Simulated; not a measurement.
HfGeO3:
```xyz
5
Lattice="4.0159 0.0000 0.0000 0.0000 4.0159 0.0000 0.0000 0.0000 4.2519" Properties=species:S:1:pos:R:3 pbc="T T T"
Hf     2.0080     2.0080     2.4143
Ge     0.0000     0.0000     0.8247
O      0.0000     2.0080     1.9372
O      2.0080     0.0000     1.9372
O      2.0080     2.0080     0.0730
```

Relaxed with r²SCAN.

Map the electron localisation function on the plane through (0.500, 0.500, 0.568) spanned by u = [0, 0, 1] and v = [1, 1, 0] in lattice vectors, from the unnamed program at the r²SCAN level (PAW).

x is the fraction of u, y of v (the angle between them is 90°; rows are the nearest grid lines); atoms in the plane: Hf at (0.00, 0.00), Ge at (0.63, 0.50), O at (0.45, 0.00).
```
|9998428963379961279999|
|9998327975589961269999|
|9997327998899951158999|
|6642015888887410001356|
|1110014666653100000011|
|0000002332210000000000|
|0000000100000000000000|
|0000000134555432110000|
|0000001577766544321000|
|0000014888765444432100|
|0000027998753323432100|
|0000048998643532343100|
|0000048998643532343100|
|0000027998753323432100|
|0000014888765444432100|
|0000001577766544321000|
|0000000134555432110000|
|0000000100000000000000|
|0000002332210000000000|
|1110014666653100000011|
|6642015888887410001356|
|9997327998899951158999|
|9998327975589961269999|
|9998428963379961279999|
```
Scale: ten equal steps from 0.016 (start of '0') to 0.856 (end of '9'), in the order '0123456789'; x runs from 0.000 to 1.00, y from 0.000 (bottom) to 1.00 (top).

The density is the valence pseudo-density with augmentation charge, so density and ELF within about 1 Å of a nucleus are not all-electron values.

Space group P4mm. The start of the workflow was typed in or built on a structure type; neither database checked (COD, Materials Project) lists it. Whether it is the stable phase at ambient conditions was not checked. The cell was relaxed with r²SCAN under the symmetry of its start; whether a distortion lowers the energy is not shown. The run is not spin-polarised. Scalar-relativistic: spin–orbit coupling is off unless named, which matters more the heavier the elements.

Potentials: the earlier of the program's two PAW sets. The files were generated under PBE; for other functionals the program regenerates the frozen cores, and for LDA and PBEsol the local potential too.
